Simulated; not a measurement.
Cu3Au:
```
Cu3Au
1.0
    3.73441     0.00000     0.00000
    0.00000     3.73441     0.00000
    0.00000     0.00000     3.73441
Cu Au
3 1
Direct
  0.00000   0.50000   0.50000
  0.50000   0.00000   0.50000
  0.50000   0.50000   0.00000
  0.00000   0.00000   0.00000
```

This is the r²SCAN-relaxed structure.

Problem. All from the unnamed program at the r²SCAN level (PAW), unless another level is named. Give the formation energy from the elements (no fitted shifts).

Solution. -0.042 eV/atom.

Problem. Next, the density of states at the Fermi level?

Solution. 0.26 states/eV per atom (mean over ±0.08 eV).

Space group Pm-3m (Cu3Au type). The cell was relaxed with r²SCAN under the symmetry of its start. No spin polarisation was allowed. The references are the lowest solids computed at this level, not always the standard phases. Scalar-relativistic: spin–orbit coupling is off unless named, which matters more the heavier the elements.

Potentials: the later of the program's two PAW sets.
